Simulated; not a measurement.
CuRhO2:
```xyz
4
Lattice="1.5356 0.8866 5.6383 -1.5356 0.8866 5.6383 0.0000 -1.7732 5.6383" Properties=species:S:1:pos:R:3 pbc="T T T"
Cu     0.0000     0.0000     0.0000
Rh     0.0000     0.0000     8.4574
O      0.0000     0.0000    15.0939
O      0.0000     0.0000     1.8209
```

Relaxed with PBEsol. Independent-particle spectrum: no excitons, no local fields, no scissors shift; 0.1 eV broadening; ε₁ of the summed bands alone.

Tabulate the dielectric function from the unnamed program at the PBEsol level (PAW).



| E (eV) | ε₁ xx | ε₂ xx | ε₁ zz | ε₂ zz |
|---|---|---|---|---|
| 0.0 | 12.85 | 0.00 | 11.82 | 0.00 |
| 0.4 | 13.18 | 0.00 | 12.21 | 0.00 |
| 0.8 | 14.57 | 0.00 | 14.08 | 0.01 |
| 1.2 | 17.04 | 2.79 | 15.75 | 6.48 |
| 1.6 | 18.90 | 9.48 | 12.17 | 10.53 |
| 2.0 | 11.15 | 14.96 | 8.09 | 9.65 |
| 2.4 | 8.73 | 10.60 | 5.91 | 6.99 |
| 2.8 | 6.92 | 10.67 | 7.98 | 7.15 |
| 3.2 | 8.34 | 11.47 | 5.55 | 9.29 |
| 3.6 | 2.22 | 14.26 | 4.38 | 9.18 |
| 4.0 | -2.48 | 10.65 | 1.26 | 11.49 |
| 4.4 | -2.65 | 5.72 | -2.56 | 5.08 |
| 4.8 | -0.57 | 3.02 | 0.51 | 2.52 |
| 5.2 | 2.31 | 3.06 | 1.56 | 2.74 |
| 5.6 | 3.48 | 4.21 | 2.32 | 2.03 |
| 6.0 | 3.67 | 6.34 | 3.68 | 1.71 |
| 6.4 | 2.65 | 6.32 | 6.45 | 3.48 |
| 6.8 | -0.92 | 10.33 | 5.75 | 6.38 |
| 7.2 | -3.57 | 6.93 | 0.79 | 9.98 |
| 7.6 | -2.75 | 3.36 | -0.51 | 5.59 |
| 8.0 | -1.58 | 2.19 | 0.20 | 3.64 |
| 8.4 | -0.86 | 1.92 | 0.81 | 3.96 |
| 8.8 | -0.20 | 2.09 | 0.04 | 4.08 |
| 9.2 | -0.29 | 1.78 | 0.05 | 3.33 |
| 9.6 | 0.30 | 1.54 | 0.15 | 2.96 |
| 10.0 | 0.23 | 1.57 | 0.35 | 2.72 |
| 10.4 | 0.45 | 1.61 | 0.58 | 2.67 |
| 10.8 | 0.61 | 1.51 | 0.92 | 3.08 |
| 11.2 | 0.60 | 1.46 | 0.35 | 2.37 |
| 11.6 | 0.99 | 1.36 | 0.91 | 2.67 |
| 12.0 | 1.26 | 1.66 | 0.21 | 3.00 |

From ε at 2.5 eV (xx: 8.91 + 10.86i), find n, k, the normal reflectivity and the absorption coefficient.

n = 3.39, k = 1.603, R = 38 %, α = 2kE/ħc = 410000 cm⁻¹.

With all bands, ε∞ without local fields is 13.1 (xx = yy), 12.1 (zz). DFPT, with local fields, gives 12.5 (xx = yy), 11.1 (zz).

Space group R-3m. The first step of the workflow began from a Materials Project structure, measured or hypothetical; the Crystallography Open Database files this formula in space group No. 166, but the cells were not matched. Its standing as an ambient phase is unchecked. Symmetry was held in the PBEsol relaxation; its stability against distortions is not shown here. The run is not spin-polarised. No Hubbard U is applied. Spin–orbit coupling is left out wherever it is not named.

Potentials: the later of the program's two PAW sets.
